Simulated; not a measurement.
Input file for the program:

Input:
```yaml
crystal:
  lattice:
    - [6.8070536006, 0.0, 0.0]
    - [0.0, 6.8070536006, 0.0]
    - [0.0, 0.0, 7.0770021115]
  atoms:
    - { symbol: In, position: [0.5, 0.0, 0.0] }
    - { symbol: In, position: [0.5, 0.0, 0.5] }
    - { symbol: In, position: [0.0, 0.5, 0.5] }
    - { symbol: In, position: [0.0, 0.5, 0.0] }
    - { symbol: In, position: [0.6540651152, 0.6540651152, 0.2579479753] }
    - { symbol: In, position: [0.3459348848, 0.3459348848, 0.7420520247] }
    - { symbol: In, position: [0.8459348848, 0.1540651152, 0.7579479753] }
    - { symbol: In, position: [0.1540651152, 0.8459348848, 0.2420520247] }
    - { symbol: In, position: [0.3459348848, 0.3459348848, 0.2579479753] }
    - { symbol: In, position: [0.6540651152, 0.6540651152, 0.7420520247] }
    - { symbol: In, position: [0.1540651152, 0.8459348848, 0.7579479753] }
    - { symbol: In, position: [0.8459348848, 0.1540651152, 0.2420520247] }
    - { symbol: Co, position: [0.847121182, 0.847121182, 0.0] }
    - { symbol: Co, position: [0.152878818, 0.152878818, 0.0] }
    - { symbol: Co, position: [0.652878818, 0.347121182, 0.5] }
    - { symbol: Co, position: [0.347121182, 0.652878818, 0.5] }
kpoints:
  mp_grid: { grid: [6, 6, 6] }
  band_path:
    path:
      - [[0.0, 0.0, 0.0], [0.0, 0.5, 0.0], [0.5, 0.5, 0.0], [0.0, 0.0, 0.0], [0.0, 0.0, 0.5], [0.0, 0.5, 0.5], [0.5, 0.5, 0.5], [0.0, 0.0, 0.5]]  # Γ-X-M-Γ-Z-R-A-Z
      - [[0.0, 0.5, 0.0], [0.0, 0.5, 0.5]]  # X-R
      - [[0.5, 0.5, 0.0], [0.5, 0.5, 0.5]]  # M-A
    npoints: 7
hamiltonian:
  xc: r2scan
  pseudopotentials: { paw: { folder: ./paw }, kind: paw }
scf:
  n_extra_bands: 32
  convergence: { dr2_threshold: 0.0000000001 }
  occupations: { method: gaussian, width: 0.1 }
checkpoint: { write: metal.run }
output:
  forces: true
  stress: true
  eigenvalues: true
  cutoff_correction: 700 eV
  dos:
    e_range: [-15.0, 12.0]
    de: 0.05
    nscf_kmesh: { grid: [9, 9, 9] }
    projected: { site_lists: { cell: [Co, In] } }
```

Output (shortened):

```
Pseudopotential: In, paw, valence charge 13
Pseudopotential: Co, paw, valence charge 17
Functional definition: r2SCAN
Crystal: 16 atoms, lattice volume = 327.920 Å³
Basis set: ecut = 500 eV, 8353 PW (Γ), exchange–correlation on 200×200×216 points (64 copies of the dense FFT grid, shifted against one another)
Bands: 144, of which v1, the nominal top of the filled ones, is band 112 counted from 1 (111 counted from 0)
Symmetry: 16 space group operations
Space group: P42/mnm (ITA 136), of the structure as read, at distance tolerance 6.9e-5 Å
k-points: 40 of 216
SCF iter   1: F=—  HF=-87881.677064 eV  |F-HF|=—  |Δ(HF+E_count)|=         —  Δρ=1.85e-1  dr2=1.27e2  dr2_τ=1.18e0  ethr=3.10e-3  ⟨swp⟩=5.0  Hψ=20714  notcnv=0  defer=342
preconditioner: auto → Kerker (q_TF=auto, 2.560 Å⁻¹)
SCF iter   2: F=—  HF=-87889.451052 eV  |F-HF|=—  |Δ(HF+E_count)|=    7.77e0  Δρ=3.24e-1  dr2=2.54e2  dr2_τ=2.54e0  ethr=3.10e-3  ⟨swp⟩=4.1  Hψ=12749  notcnv=0  defer=951
SCF iter   3: F=—  HF=-87871.737666 eV  |F-HF|=—  |Δ(HF+E_count)|=    1.77e1  Δρ=8.87e-2  dr2=1.44e1  dr2_τ=1.44e0  ethr=3.10e-3  ⟨swp⟩=3.4  Hψ=11801  notcnv=0  defer=923
SCF iter   4: F=—  HF=-87869.072647 eV  |F-HF|=—  |Δ(HF+E_count)|=    2.67e0  Δρ=3.93e-2  dr2=5.19e0  dr2_τ=1.06e-1  ethr=3.10e-3  ⟨swp⟩=3.0  Hψ=11697  notcnv=0  defer=953
SCF iter   5: F=—  HF=-87868.985052 eV  |F-HF|=—  |Δ(HF+E_count)|=   8.76e-2  Δρ=1.45e-2  dr2=6.35e-1  dr2_τ=4.27e-3  ethr=2.32e-3  ⟨swp⟩=2.5  Hψ=6053  notcnv=0  defer=953
SCF iter   6: F=—  HF=-87869.019541 eV  |F-HF|=—  |Δ(HF+E_count)|=   3.45e-2  Δρ=1.76e-2  dr2=1.08e0  dr2_τ=5.61e-3  ethr=2.83e-4  ⟨swp⟩=2.1  Hψ=7994  notcnv=0  defer=950
SCF iter   7: F=—  HF=-87868.988196 eV  |F-HF|=—  |Δ(HF+E_count)|=   3.13e-2  Δρ=1.16e-2  dr2=5.05e-1  dr2_τ=2.59e-3  ethr=2.83e-4  ⟨swp⟩=1.0  Hψ=4810  notcnv=0  defer=950
SCF iter   8: F=—  HF=-87868.959262 eV  |F-HF|=—  |Δ(HF+E_count)|=   2.89e-2  Δρ=1.62e-3  dr2=1.90e-2  dr2_τ=8.34e-5  ethr=2.26e-4  ⟨swp⟩=2.0  Hψ=5421  notcnv=0  defer=950
SCF iter  19: F=-87868.957996 eV  HF=-87868.957996 eV  |F-HF|=5.82e-11  |Δ(HF+E_count)|=  2.91e-11  Δρ=1.14e-7  dr2=4.27e-11  dr2_τ=2.44e-13  ethr=1.00e-12  ⟨swp⟩=3.0  Hψ=14251  notcnv=0
SCF 1 converged in 19 iterations: F = -87868.957996 eV  dr2 = 4.27e-11
NSCF: frozen V_eff on 66 k-points
NSCF: frozen V_eff on 75 k-points
SCF converged after 19 iterations
Free energy (F): -87868.957996 eV
Harris-Foulkes:  -87868.957996 eV  (|F-HF|=5.82e-11)
Internal energy: -87868.942955 eV  (E = F + TS)
E sigma→0 (E₀):  -87868.950476 eV
Entropy (-TS):   -0.015042 eV (-0.940 meV/atom)
Estimated correction to a cutoff of 700 eV: -0.008056 eV
Fermi energy:    12.618838 eV
--- Per-component energies (eV) ---
  E_band       = -1475.205816
  E_kinetic    = 3808.861059
  E_local      = -27707.123551  (includes V_loc(G=0)·N_el)
  E_nonlocal   = 5702.167585
  E_hartree    = 12045.653880
  E_xc         = -1930.492950
  E_vxc        = -1659.660379  (∫ρ·V_xc dr)
  E_paw        = -57188.219105  (= ΣΔE_a)
  E_vpaw       = -5829.382645  (= ΣTr[D̂ρ^β])
  E_aug_tail   = -0.001246  (compensation charges beyond the density's cutoff)
  E_vtau       = 118.626666  (kinetic-family band-sum trace: ∫τ·v_τ [+ j·A + Jᵃ·Aᵃ] dr)
  E_ewald      = -22610.194400
  E_core_change = 10.405774  (= ΣΔE_core)
  E_smearing   = -0.015042  (= −TS)
  E_closure    =  0.000000  (closes the sum)
  Σ components = -87868.957996   (vs F -87868.957996, Δ=0.00e0)
  [band-id]    e_kinetic+e_local+e_nonlocal+2·e_hartree+e_vxc+e_vpaw+e_augmentation_tail+e_vtau = -1475.204751   (vs E_band -1475.205816, Δ=1.07e-3)
--- Forces (eV/Å), atoms counted from 1 ---
  atom   1  In     0.00000000     0.00000000     0.00000000
  atom   2  In     0.00000000     0.00000000     0.00000000
  atom   3  In     0.00000000     0.00000000     0.00000000
  atom   4  In     0.00000000     0.00000000     0.00000000
  atom   5  In     0.00049591     0.00049591     0.00039362
  atom   6  In    -0.00049591    -0.00049591    -0.00039362
  atom   7  In    -0.00049591     0.00049591     0.00039362
  atom   8  In     0.00049591    -0.00049591    -0.00039362
  atom   9  In    -0.00049591    -0.00049591     0.00039362
  atom  10  In     0.00049591     0.00049591    -0.00039362
  atom  11  In     0.00049591    -0.00049591     0.00039362
  atom  12  In    -0.00049591     0.00049591    -0.00039362
  atom  13  Co    -0.00070581    -0.00070581     0.00000000
  atom  14  Co     0.00070581     0.00070581     0.00000000
  atom  15  Co     0.00070581    -0.00070581     0.00000000
  atom  16  Co    -0.00070581     0.00070581     0.00000000
  max |Σ_I F_I| component: 1.39e-17 eV/Å
--- Stress (GPa, compression-positive) ---
        0.001545       0.000000       0.000000
        0.000000       0.001545       0.000000
        0.000000       0.000000      -0.005419
  P = ⅓ Tr σ = -0.0008 GPa (-0.008 kbar)
--- Band table (eV; the first three rows and the last of 40) ---
  k-point 0: bands = ["-85.3553", "-85.3553", "-85.3543", "-85.3543", "-47.3501", "-47.3501", "-47.3492", "-47.3492", "-47.2403", "-47.2399", "-47.2267", "-47.2263", "-47.2254", "-47.2254", "-47.2252", "-47.2252", "-3.1182", "-3.1182", "-3.1094", "-3.1041", …
  k-point 1: bands = ["-85.3553", "-85.3553", "-85.3543", "-85.3543", "-47.3501", "-47.3501", "-47.3492", "-47.3492", "-47.2403", "-47.2399", "-47.2266", "-47.2263", "-47.2254", "-47.2254", "-47.2252", "-47.2252", "-3.1101", "-3.1101", "-3.0916", "-3.0913", …
  k-point 2: bands = ["-85.3553", "-85.3553", "-85.3543", "-85.3543", "-47.3501", "-47.3501", "-47.3492", "-47.3492", "-47.2402", "-47.2400", "-47.2266", "-47.2264", "-47.2254", "-47.2254", "-47.2252", "-47.2252", "-3.0911", "-3.0911", "-3.0563", "-3.0420", …
  k-point 39: bands = ["-85.3553", "-85.3553", "-85.3543", "-85.3543", "-47.3505", "-47.3505", "-47.3488", "-47.3488", "-47.2400", "-47.2400", "-47.2265", "-47.2265", "-47.2255", "-47.2255", "-47.2252", "-47.2252", "-3.0550", "-3.0550", "-3.0320", "-3.0320", …
```

Cost: very roughly 10 core-minutes on shared cores.

Space group P4_2/mnm. The first step of the workflow began from a Materials Project structure, measured or hypothetical; the Crystallography Open Database files this formula in space group No. 136, but the cells were not matched. Its standing as an ambient phase is unchecked. The r²SCAN relaxation kept the symmetry of its start; its stability against distortions is not shown here. The run is not spin-polarised. Scalar-relativistic: spin–orbit coupling is off unless named, which matters more the heavier the elements.

Potentials: the earlier of the program's two PAW sets. The files were generated under PBE; for other functionals the program regenerates the frozen cores, and for LDA and PBEsol the local potential too.

The program is a plane-wave DFT code.
